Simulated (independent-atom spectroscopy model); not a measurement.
**X-ray reflectivity of WO₃ / SiO₂**

Simulated: specular X-ray reflectivity by Parratt recursion with Névot-Croce roughness and Henke factors; no beam divergence or background; θ is the grazing angle of incidence, not 2θ. Photon energy 8047.8 eV; layers from the top.

| layer | density (g/cm³) | thickness (nm) | roughness of its top (nm) |
| --- | --- | --- | --- |
| WO₃ | 6.69 | 6.02 | 0.41 |
| SiO₂ | 2.2 | substrate | 0.95 |

| θ (°) | log₁₀ R |
| --- | --- |
| 0.1 | -0.02 |
| 0.15 | -0.03 |
| 0.2 | -0.05 |
| 0.25 | -0.27 |
| 0.3 | -0.46 |
| 0.35 | -0.65 |
| 0.4 | -0.85 |
| 0.45 | -1.07 |
| 0.5 | -1.31 |
| 0.55 | -1.58 |
| 0.6 | -1.87 |
| 0.65 | -2.19 |
| 0.7 | -2.55 |
| 0.75 | -2.89 |
| 0.8 | -3.13 |
| 0.85 | -3.18 |
| 0.9 | -3.14 |
| 0.95 | -3.11 |
| 1 | -3.11 |
| 1.05 | -3.14 |
| 1.1 | -3.21 |
| 1.15 | -3.31 |
| 1.2 | -3.42 |
| 1.25 | -3.56 |
| 1.3 | -3.71 |
| 1.35 | -3.86 |
| 1.4 | -4.00 |
| 1.45 | -4.12 |
| 1.5 | -4.21 |
| 1.55 | -4.27 |
| 1.6 | -4.32 |
| 1.65 | -4.36 |
| 1.7 | -4.41 |
| 1.75 | -4.47 |
| 1.8 | -4.53 |
| 1.85 | -4.61 |
| 1.9 | -4.69 |
| 1.95 | -4.77 |
| 2 | -4.86 |
| 2.05 | -4.94 |

The reflectivity stays below one half from 0.3° on. Away from its ends the grid shows 1 minimum deeper than 0.02 in log₁₀ R, and log₁₀ R is -4.9 at 2.05°.
